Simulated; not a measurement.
Input:

Input:
```yaml
crystal:
  lattice:
    - [4.7440733142, 0.0, 0.0]
    - [0.0, 4.7440733142, 0.0]
    - [0.0, 0.0, 7.3723150792]
  atoms:
    - { symbol: Te, position: [0.0130364674, 0.0130364674, 0.0] }
    - { symbol: Te, position: [0.4869635326, 0.5130364674, 0.75] }
    - { symbol: Te, position: [0.9869635326, 0.9869635326, 0.5] }
    - { symbol: Te, position: [0.5130364674, 0.4869635326, 0.25] }
    - { symbol: O, position: [0.248179516, 0.1396462933, 0.1936293044] }
    - { symbol: O, position: [0.3603537067, 0.748179516, 0.9436293044] }
    - { symbol: O, position: [0.751820484, 0.8603537067, 0.6936293044] }
    - { symbol: O, position: [0.6396462933, 0.251820484, 0.4436293044] }
    - { symbol: O, position: [0.748179516, 0.3603537067, 0.0563706956] }
    - { symbol: O, position: [0.8603537067, 0.751820484, 0.3063706956] }
    - { symbol: O, position: [0.251820484, 0.6396462933, 0.5563706956] }
    - { symbol: O, position: [0.1396462933, 0.248179516, 0.8063706956] }
kpoints:
  mp_grid: { grid: [6, 6, 4] }
basis: { xc_grid: 2 }
hamiltonian:
  xc: lda
  pseudopotentials: { kind: paw }
scf:
  occupations: { method: gaussian, width: 0.01 }
relax:
  f_tol: 0.002
  max_steps: 60
  cell: { stress_tol: 0.015 }
output: { eigenvalues: true }
```

Output (shortened):

```
Pseudopotential: Te, paw, valence charge 16
Pseudopotential: O, paw, valence charge 6
Functional definition: SPW92
Crystal: 12 atoms, lattice volume = 165.923 Å³
Basis set: ecut = 420 eV, 3241 PW (Γ), exchange–correlation on 64×64×100 points (8 copies of the dense FFT grid, shifted against one another)
Bands: 68, of which v1, the nominal top of the filled ones, is band 56 counted from 1 (55 counted from 0)
Symmetry: 8 space group operations
Space group: P43212 (ITA 96), of the structure as read, at distance tolerance 5.5e-5 Å
k-points: 30 of 144 (time reversal used)
SCF iter   1: F=—  HF=-31743.224177 eV  |F-HF|=—  |Δ(HF+E_count)|=         —  Δρ=1.53e-2  dr2=3.48e-1  ethr=1.77e-3  ⟨swp⟩=6.0  Hψ=8641  notcnv=0
preconditioner: auto → Resta (q_TF=auto, 2.555 Å⁻¹)
SCF iter   2: F=—  HF=-31743.132698 eV  |F-HF|=—  |Δ(HF+E_count)|=   9.15e-2  Δρ=3.94e-3  dr2=9.59e-3  ethr=3.11e-4  ⟨swp⟩=2.1  Hψ=3078  notcnv=0  defer=205
SCF iter   3: F=—  HF=-31743.130628 eV  |F-HF|=—  |Δ(HF+E_count)|=   2.07e-3  Δρ=1.87e-3  dr2=3.32e-3  ethr=8.57e-6  ⟨swp⟩=3.0  Hψ=3671  notcnv=0  defer=205
SCF iter   4: F=—  HF=-31743.130146 eV  |F-HF|=—  |Δ(HF+E_count)|=   4.82e-4  Δρ=7.85e-4  dr2=6.81e-4  ethr=2.97e-6  ⟨swp⟩=1.0  Hψ=1835  notcnv=0  defer=205
SCF iter   5: F=—  HF=-31743.129982 eV  |F-HF|=—  |Δ(HF+E_count)|=   1.64e-4  Δρ=1.61e-4  dr2=4.44e-5  ethr=6.08e-7  ⟨swp⟩=2.0  Hψ=3515  notcnv=0  defer=205
SCF iter   6: F=—  HF=-31743.129977 eV  |F-HF|=—  |Δ(HF+E_count)|=   4.42e-6  Δρ=2.22e-5  dr2=8.44e-7  ethr=3.97e-8  ⟨swp⟩=3.0  Hψ=3585  notcnv=0  defer=205
SCF iter   7: F=-31743.129977 eV  HF=-31743.129977 eV  |F-HF|=3.97e-9  |Δ(HF+E_count)|=   4.76e-8  Δρ=3.67e-6  dr2=2.32e-8  ethr=8.93e-11  ⟨swp⟩=11.0  Hψ=9717  notcnv=0
SCF 1 converged in 7 iterations: F = -31743.129977 eV  dr2 = 2.32e-8
relax step   1: F+E_penalty+E_count = -31743.12997728 eV  Δ(F+E_penalty+E_count) = +0.000e0 eV  max|allowed force component| = 4.159e-3 eV/Å  Δτ_max = 0.0000 Å  P = -0.023 GPa  Ω = 165.923 Å³  (7 SCF iters, dr2 threshold 1.00e-7 eV, accepted)
Crystal: 12 atoms, lattice volume = 165.790 Å³
iter 1 solved again at ethr=4.53e-8 eV; its pass at ethr=3.10e-3 eV (dr2=5.08e-5 eV) is discarded
SCF iter   1: F=—  HF=-31743.130661 eV  |F-HF|=—  |Δ(HF+E_count)|=         —  Δρ=2.94e-4  dr2=4.97e-5  ethr=4.53e-8  ⟨swp⟩=3.1  Hψ=8434  notcnv=0
preconditioner: auto → Resta (q_TF=auto, 2.556 Å⁻¹)
SCF iter   2: F=—  HF=-31743.130657 eV  |F-HF|=—  |Δ(HF+E_count)|=   4.10e-6  Δρ=1.50e-4  dr2=1.23e-5  ethr=4.44e-8  ⟨swp⟩=2.0  Hψ=3362  notcnv=0
SCF iter   3: F=—  HF=-31743.130651 eV  |F-HF|=—  |Δ(HF+E_count)|=   6.06e-6  Δρ=4.81e-5  dr2=2.62e-6  ethr=1.10e-8  ⟨swp⟩=2.8  Hψ=3433  notcnv=0
SCF iter   4: F=—  HF=-31743.130642 eV  |F-HF|=—  |Δ(HF+E_count)|=   8.63e-6  Δρ=8.66e-6  dr2=1.05e-7  ethr=2.34e-9  ⟨swp⟩=2.0  Hψ=2752  notcnv=0
SCF iter   5: F=—  HF=-31743.130642 eV  |F-HF|=—  |Δ(HF+E_count)|=   2.50e-9  Δρ=2.25e-6  dr2=7.21e-9  ethr=9.39e-11  ⟨swp⟩=3.0  Hψ=3222  notcnv=0
SCF iter   6: F=-31743.130642 eV  HF=-31743.130642 eV  |F-HF|=1.09e-11  |Δ(HF+E_count)|=   1.11e-9  Δρ=4.10e-7  dr2=2.68e-10  ethr=2.73e-12  ⟨swp⟩=4.8  Hψ=6707  notcnv=0
SCF 2 converged in 6 iterations: F = -31743.130642 eV  dr2 = 2.68e-10
relax step   2: F+E_penalty+E_count = -31743.13064208 eV  Δ(F+E_penalty+E_count) = -6.648e-4 eV  max|allowed force component| = 5.136e-3 eV/Å  Δτ_max = 0.0018 Å  P =  0.000 GPa  Ω = 165.790 Å³  energy of the carried Pulay correction = +6.607e-4 eV  (6 SCF …
Crystal: 12 atoms, lattice volume = 165.810 Å³
iter 1 solved again at ethr=1.03e-8 eV; its pass at ethr=3.10e-3 eV (dr2=1.15e-5 eV) is discarded
SCF iter   1: F=—  HF=-31743.130566 eV  |F-HF|=—  |Δ(HF+E_count)|=         —  Δρ=1.47e-4  dr2=1.10e-5  ethr=1.03e-8  ⟨swp⟩=3.0  Hψ=7948  notcnv=0
preconditioner: auto → Resta (q_TF=auto, 2.556 Å⁻¹)
SCF iter   2: F=—  HF=-31743.130565 eV  |F-HF|=—  |Δ(HF+E_count)|=   1.68e-6  Δρ=7.65e-5  dr2=3.25e-6  ethr=9.86e-9  ⟨swp⟩=1.8  Hψ=2810  notcnv=0
SCF iter   3: F=—  HF=-31743.130566 eV  |F-HF|=—  |Δ(HF+E_count)|=   1.64e-6  Δρ=2.10e-5  dr2=5.80e-7  ethr=2.91e-9  ⟨swp⟩=2.1  Hψ=2738  notcnv=0
SCF iter   4: F=—  HF=-31743.130566 eV  |F-HF|=—  |Δ(HF+E_count)|=   1.39e-7  Δρ=4.55e-6  dr2=2.36e-8  ethr=5.18e-10  ⟨swp⟩=2.0  Hψ=2827  notcnv=0
SCF iter   5: F=-31743.130566 eV  HF=-31743.130566 eV  |F-HF|=2.18e-11  |Δ(HF+E_count)|=  5.75e-10  Δρ=9.57e-7  dr2=1.32e-9  ethr=2.48e-12  ⟨swp⟩=3.0  Hψ=8182  notcnv=0
SCF 3 converged in 5 iterations: F = -31743.130566 eV  dr2 = 1.32e-9
relax step   3: F+E_penalty+E_count = -31743.13056610 eV  Δ(F+E_penalty+E_count) = +7.598e-5 eV  max|allowed force component| = 2.486e-3 eV/Å  Δτ_max = 0.0007 Å  P = +0.012 GPa  Ω = 165.810 Å³  energy of the carried Pulay correction = +5.612e-4 eV  (5 SCF …
Crystal: 12 atoms, lattice volume = 165.817 Å³
iter 1 solved again at ethr=2.24e-10 eV; its pass at ethr=3.10e-3 eV (dr2=2.51e-7 eV) is discarded
SCF iter   1: F=—  HF=-31743.130534 eV  |F-HF|=—  |Δ(HF+E_count)|=         —  Δρ=1.66e-5  dr2=2.24e-7  ethr=2.24e-10  ⟨swp⟩=3.0  Hψ=7773  notcnv=0
preconditioner: auto → Resta (q_TF=auto, 2.556 Å⁻¹)
SCF iter   2: F=—  HF=-31743.130534 eV  |F-HF|=—  |Δ(HF+E_count)|=   5.52e-8  Δρ=7.16e-6  dr2=4.54e-8  ethr=2.00e-10  ⟨swp⟩=2.0  Hψ=2679  notcnv=0
SCF iter   3: F=—  HF=-31743.130534 eV  |F-HF|=—  |Δ(HF+E_count)|=   1.05e-8  Δρ=3.18e-6  dr2=1.17e-8  ethr=4.06e-11  ⟨swp⟩=2.0  Hψ=2883  notcnv=0
SCF iter   4: F=-31743.130534 eV  HF=-31743.130534 eV  |F-HF|=6.55e-11  |Δ(HF+E_count)|=   3.66e-9  Δρ=4.98e-7  dr2=3.44e-10  ethr=1.00e-12  ⟨swp⟩=4.0  Hψ=8452  notcnv=0
SCF 4 converged in 4 iterations: F = -31743.130534 eV  dr2 = 3.44e-10
relax step   4: F+E_penalty+E_count = -31743.13053426 eV  Δ(F+E_penalty+E_count) = +3.184e-5 eV  max|allowed force component| = 9.955e-4 eV/Å  Δτ_max = 0.0001 Å  P = +0.001 GPa  Ω = 165.817 Å³  energy of the carried Pulay correction = +5.281e-4 eV  (4 SCF …
Crystal: 12 atoms, lattice volume = 165.817 Å³
iter 1 solved again at ethr=1.72e-7 eV; its pass at ethr=3.10e-3 eV (dr2=1.92e-4 eV) is discarded
SCF iter   1: F=—  HF=-31743.130119 eV  |F-HF|=—  |Δ(HF+E_count)|=         —  Δρ=5.56e-6  dr2=8.77e-9  ethr=1.72e-7  ⟨swp⟩=3.6  Hψ=14043  notcnv=0
preconditioner: auto → Resta (q_TF=auto, 2.556 Å⁻¹)
SCF iter   2: F=—  HF=-31743.130106 eV  |F-HF|=—  |Δ(HF+E_count)|=   1.27e-5  Δρ=2.71e-6  dr2=3.38e-9  ethr=7.83e-12  ⟨swp⟩=4.1  Hψ=5349  notcnv=0
SCF iter   3: F=—  HF=-31743.130106 eV  |F-HF|=—  |Δ(HF+E_count)|=  1.56e-10  Δρ=1.27e-6  dr2=4.14e-10  ethr=3.02e-12  ⟨swp⟩=2.3  Hψ=2578  notcnv=0
SCF iter   4: F=—  HF=-31743.130106 eV  |F-HF|=—  |Δ(HF+E_count)|=  1.31e-10  Δρ=1.20e-7  dr2=1.87e-11  ethr=1.00e-12  ⟨swp⟩=1.0  Hψ=2068  notcnv=0
SCF iter   5: F=-31743.130106 eV  HF=-31743.130106 eV  |F-HF|=1.09e-11  |Δ(HF+E_count)|=  1.46e-11  Δρ=5.06e-8  dr2=4.11e-12  ethr=1.00e-12  ⟨swp⟩=6.0  Hψ=8400  notcnv=0
SCF 5 converged in 5 iterations: F = -31743.130106 eV  dr2 = 4.11e-12
relax step   5: F+E_penalty+E_count = -31743.13010642 eV  Δ(F+E_penalty+E_count) = +4.278e-4 eV  max|allowed force component| = 1.001e-3 eV/Å  Δτ_max = 0.0000 Å  P = -0.004 GPa  Ω = 165.817 Å³  stress off target by 1.38e-2 GPa  SCF on the basis re-selected at …
basis re-selected at this cell: Δ(F+E_penalty+E_count) = +4.278e-4 eV, ΔP = -0.005 GPa vs the last step
the relaxation is at rest under the 8 symmetry operations that the run kept from its start: a minimum is not shown …
SCF converged after 5 iterations
Stability not checked: this state was not tested for a lower state beside it, because too few of the mixer's solves of this state at the end of the SCF gave a …
Free energy (F): -31743.130106 eV
Harris-Foulkes:  -31743.130106 eV  (|F-HF|=1.09e-11)
Internal energy: -31743.130106 eV  (E = F + TS)
E sigma→0 (E₀):  -31743.130106 eV
Fermi energy:    10.276025 eV
--- Per-component energies (eV) ---
  E_band       = -1013.449191
  E_kinetic    = 2129.187438
  E_local      = -7169.671505  (includes V_loc(G=0)·N_el)
  E_nonlocal   = -819.645634
  E_hartree    = 3918.955993
  E_xc         = -1076.293635
  E_vxc        = -1166.600313  (∫ρ·V_xc dr)
  E_paw        = -19217.887287  (= ΣΔE_a)
  E_vpaw       = -1824.650488  (= ΣTr[D̂ρ^β])
  E_aug_tail   = 0.019180  (compensation charges beyond the density's cutoff)
  E_ewald      = -9511.284675
  E_core_change = 3.490017  (= ΣΔE_core)
  E_smearing   =  0.000000  (= −TS)
  E_closure    = 0.000000  (closes the sum)
  Σ components = -31743.130106   (vs F -31743.130106, Δ=0.00e0)
  [band-id]    e_kinetic+e_local+e_nonlocal+2·e_hartree+e_vxc+e_vpaw+e_augmentation_tail = -1013.449334   (vs E_band -1013.449191, Δ=-1.44e-4)
--- Forces (eV/Å), atoms counted from 1 ---
  atom   1  Te    -0.00100050    -0.00100050     0.00000000
  atom   2  Te     0.00100050    -0.00100050     0.00000000
  atom   3  Te     0.00100050     0.00100050     0.00000000
  atom   4  Te    -0.00100050     0.00100050     0.00000000
  atom   5  O      0.00071261    -0.00020221     0.00040860
  atom   6  O      0.00020221     0.00071261     0.00040860
  atom   7  O     -0.00071261     0.00020221     0.00040860
  atom   8  O     -0.00020221    -0.00071261     0.00040860
  atom   9  O      0.00071261     0.00020221    -0.00040860
  atom  10  O      0.00020221    -0.00071261    -0.00040860
  atom  11  O     -0.00071261    -0.00020221    -0.00040860
  atom  12  O     -0.00020221     0.00071261    -0.00040860
  max |Σ_I F_I| component: 5.64e-17 eV/Å
--- Stress (GPa, compression-positive) ---
        0.000755       0.000000       0.000000
        0.000000       0.000755       0.000000
        0.000000       0.000000      -0.013772
  P = ⅓ Tr σ = -0.0041 GPa (-0.041 kbar)
--- Band table (eV; the first three rows and the last of 30) ---
  k-point 0: bands = ["-28.5110", "-28.4911", "-28.4911", "-28.4895", "-28.4552", "-28.4543", "-28.4517", "-28.4517", "-28.4158", "-28.4154", "-28.4078", "-28.4078", "-28.3550", "-28.3515", "-28.3515", "-28.3494", "-28.3205", "-28.3099", "-28.3099", …
  k-point 1: bands = ["-28.5088", "-28.4966", "-28.4889", "-28.4882", "-28.4547", "-28.4539", "-28.4523", "-28.4520", "-28.4146", "-28.4142", "-28.4090", "-28.4088", "-28.3547", "-28.3527", "-28.3506", "-28.3495", "-28.3193", "-28.3128", "-28.3084", …
  k-point 2: bands = ["-28.5033", "-28.5033", "-28.4879", "-28.4879", "-28.4536", "-28.4536", "-28.4529", "-28.4529", "-28.4118", "-28.4118", "-28.4115", "-28.4115", "-28.3538", "-28.3538", "-28.3499", "-28.3499", "-28.3164", "-28.3164", "-28.3080", …
  k-point 29: bands = ["-28.4956", "-28.4956", "-28.4956", "-28.4956", "-28.4533", "-28.4533", "-28.4533", "-28.4533", "-28.4116", "-28.4116", "-28.4116", "-28.4116", "-28.3515", "-28.3515", "-28.3515", "-28.3515", "-28.3124", "-28.3124", "-28.3124", …
--- Relaxed structure (4 steps of the walk, 4 accepted, 1 SCFs on fresh bases) ---
  F+E_penalty+E_count = -31743.13010642 eV   max|allowed force component| = 1.001e-3 eV/Å   (the final SCF, on the basis selected at the relaxed cell)
  cell:  # Å, volume = 165.8170 Å³
    - [4.7424816264581136, 0.0, 0.0]
    - [0.0, 4.7424816264581136, 0.0]
    - [0.0, 0.0, 7.372550158305962]
  atoms:
    - { symbol: Te, position: [0.01285626965721561, 0.01285626965721561, 0.0] }
    - { symbol: Te, position: [0.48714373034278446, 0.5128562696572155, 0.75] }
    - { symbol: Te, position: [0.9871437303427842, 0.9871437303427842, 0.49999999999999994] }
    - { symbol: Te, position: [0.5128562696572155, 0.48714373034278446, 0.24999999999999997] }
    - { symbol: O, position: [0.24811264529253654, 0.13963732095169695, 0.19359216087121184] }
    - { symbol: O, position: [0.36036267904830305, 0.7481126452925364, 0.9435921608712119] }
    - { symbol: O, position: [0.7518873547074635, 0.8603626790483032, 0.6935921608712119] }
    - { symbol: O, position: [0.6396373209516969, 0.25188735470746343, 0.4435921608712119] }
    - { symbol: O, position: [0.7481126452925364, 0.36036267904830305, 0.05640783912878812] }
    - { symbol: O, position: [0.8603626790483032, 0.7518873547074635, 0.30640783912878805] }
    - { symbol: O, position: [0.25188735470746343, 0.6396373209516969, 0.5564078391287881] }
    - { symbol: O, position: [0.13963732095169695, 0.24811264529253654, 0.8064078391287881] }
```

Cost: about 110 core-seconds (a rough figure) on shared cores.

Space group P4_32_12. The workflow started from a Materials Project entry (that database holds measured and hypothetical structures alike); this one is paratellurite, α-TeO2, the ordinary ambient phase. Its space group No. 96 is the mirror image of No. 92 (P4_12_12), under which the Crystallography Open Database files it; the two hands have the same energy. The LDA relaxation kept the symmetry of its start; its stability against distortions is not shown here. Spin–orbit coupling is left out wherever it is not named.

Potentials: the later of the program's two PAW sets.

The program is a plane-wave DFT code.
